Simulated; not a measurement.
**How far is this As5S from the hull?**

Theory: DFT PBE, scalar-relativistic, plane waves, PAW. All cells share a 420 eV cutoff and Γ-centred k meshes spaced at most about 0.3 Å⁻¹ (about 0.25 or finer for metals, 2π included). No spin polarisation.

Energies over the elements count from the elements' standard structures at the same level, with no fitted energy shifts.

All energies are static (0 K, no zero-point motion). Weakly bound directions are ill-defined at this level, which has no dispersion term (AsS P2_1/c). In As5S P-62m an odd number of electrons in the primitive cell allows no gap without spin; a larger cell or a magnetic state could open one. The reference forms of As and S are held partly by dispersion forces, which this level lacks.

The competitors are the elements and 5 reference phases of this chemical system (from databases or known types: As2S3, As4S3, As4S5, As8S9, AsS), relaxed at the same level; other known phases may be missing.

The candidate was reached from: Mg5Sn type (P-62m).

```yaml
crystal:
  lattice:
    - [5.18507, 0.00000, 0.00000]
    - [-2.59254, 4.49041, 0.00000]
    - [0.00000, 0.00000, 5.03989]
  atoms:
    - { symbol: As, position: [0.00000, 0.39963, 0.00000] }
    - { symbol: As, position: [0.60037, 0.60037, 0.00000] }
    - { symbol: As, position: [0.39963, 0.00000, 0.00000] }
    - { symbol: As, position: [0.66667, 0.33333, 0.50000] }
    - { symbol: As, position: [0.33333, 0.66667, 0.50000] }
    - { symbol: S, position: [0.00000, 0.00000, 0.50000] }
```

Question: Where does it stand against these competitors?

Answer: Not stable. Its formation energy is 0.532 eV/atom. The lowest competing mixture at this composition is this:

```tsv
phase	space group	source	share of atoms	ΔE_f (eV/atom)
As	-	element	0.6667	-0.0010
AsS	P2_1/c (No. 14)	Materials Project	0.3333	-0.147
```

The lowest database cell of As (-0.0010) lies slightly below the reference, hence the non-zero entry.

The mixture lies at -0.050 eV/atom, and the candidate lies 0.58 eV/atom above it. The candidate matches no cell in the subsets of the Crystallography Open Database and the Materials Project at hand. A phase this far over the hull is unlikely to be made.
